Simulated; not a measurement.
ScS (rock salt, space group No. 225) is relaxed with PBEsol in a plane-wave PAW code. What lattice parameters of the conventional cell result?

a = 5.147 Å.

Is it a metal or does it have a gap at this level?

No gap at this level.

Space group Fm-3m (rock salt). The workflow started from an entry of the Crystallography Open Database (COD). Its standing as an ambient phase is unchecked. The PBEsol relaxation kept the symmetry of its start; its stability against distortions is not shown here. The run is not spin-polarised. With an odd number of electrons in the cell and no spin polarisation, the count alone makes it a metal.

Potentials: the later of the program's two PAW sets.
